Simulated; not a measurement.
One stationary structure of Ti. Space group P6₃/mmc (No. 194), hcp (Mg type). These are PBEsol (plane waves to 420 eV, PAW, scalar-relativistic) values and carry that method's errors.

```cif
data_Ti2
_chemical_formula_sum 'Ti2'
_space_group_name_H-M_alt 'P 1'
_space_group_IT_number 1
_cell_length_a 2.90062
_cell_length_b 2.90062
_cell_length_c 4.59025
_cell_angle_alpha 90.000
_cell_angle_beta 90.000
_cell_angle_gamma 120.000
loop_
_space_group_symop_operation_xyz
  'x, y, z'
loop_
_atom_site_label
_atom_site_type_symbol
_atom_site_fract_x
_atom_site_fract_y
_atom_site_fract_z
_atom_site_occupancy
Ti1 Ti 0.33333 0.66667 0.25000 1
Ti2 Ti 0.66667 0.33333 0.75000 1
```

```json
{
 "volume_per_atom": "16.72 Å³",
 "band_gap": "zero (metallic)",
 "Density of states at the Fermi level": "about 0.94 states/eV/atom (0.05 eV Fermi–Dirac broadening, 18×18×10 k-mesh)",
 "shortest_distances": "Ti–Ti 2.84 Å",
 "k-mesh": "18×18×10"
}
```

No spin polarisation in the result.

The run could not lose the symmetry of its start.

It was reached from a disturbed copy of a Im-3m (No. 229) cell (bcc (W type)), against which it lies -0.10 eV/atom.
